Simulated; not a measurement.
TaNO:
```cif
data_N4O4Ta4
_chemical_formula_sum 'Ta4 N4 O4'
_space_group_name_H-M_alt 'P21'
_space_group_IT_number 4
_space_group_name_Hall 'P 2yb'
_cell_length_a 4.88227
_cell_length_b 4.97124
_cell_length_c 5.14614
_cell_angle_alpha 90.000
_cell_angle_beta 91.063
_cell_angle_gamma 90.000
loop_
_space_group_symop_operation_xyz
  'x, y, z'
  '-x, y+1/2, -z'
loop_
_atom_site_label
_atom_site_type_symbol
_atom_site_symmetry_multiplicity
_atom_site_Wyckoff_symbol
_atom_site_fract_x
_atom_site_fract_y
_atom_site_fract_z
_atom_site_occupancy
Ta1 Ta 2 a 0.27768 0.24599 0.95278 1
Ta2 Ta 2 a 0.73945 0.25501 0.47058 1
N1 N 2 a 0.07380 0.12171 0.63388 1
O1 O 2 a 0.92807 0.13710 0.12472 1
N2 N 2 a 0.46115 0.00638 0.26291 1
O2 O 2 a 0.44519 0.50780 0.22985 1
```

Relaxed at zero pressure with DFT-r²SCAN with PAW potentials.

Problem. The volume is lowered by 3 % and shape and atoms relax at that volume. What pressure results, and how do the axes share the change?

Solution. 9.1 GPa; a -1.0 %, b -1.1 %, c -0.9 %; the energy rises by 9 meV/atom.

Problem. The gap sampled on the k-mesh is 2.08 eV before. And after?

Solution. 2.13 eV.

Problem. Give the new structure.

Solution. 
Space group P2₁ (No. 4); a = 4.834 Å, b = 4.917 Å, c = 5.098 Å, α = γ = 90.00°, β = 90.98°

| atom | site | symmetry | x | y | z |
|---|---|---|---|---|---|
| Ta | 2a | 1 | 0.2785 | 0.2447 | 0.9524 |
| Ta | 2a | 1 | 0.7379 | 0.2526 | 0.4697 |
| N | 2a | 1 | 0.0779 | 0.1253 | 0.6304 |
| O | 2a | 1 | 0.9233 | 0.1418 | 0.1218 |
| N | 2a | 1 | 0.4569 | 0.0045 | 0.2587 |
| O | 2a | 1 | 0.4413 | 0.5052 | 0.2347 |

The phase is kept; no other phase was compared at this pressure.

Space group P2_1. The start of the workflow was typed in or built on a structure type; neither database checked (COD, Materials Project) lists it. COD files the formula under space group No. 12, 14, 191, so this cell is another polymorph or a model. Its standing as an ambient phase is unchecked. Symmetry was held in the r²SCAN relaxation; its stability against distortions is not shown here. The run is not spin-polarised. Spin–orbit coupling is left out wherever it is not named.

Potentials: the earlier of the program's two PAW sets. The files were generated under PBE; for other functionals the program regenerates the frozen cores, and for LDA and PBEsol the local potential too.
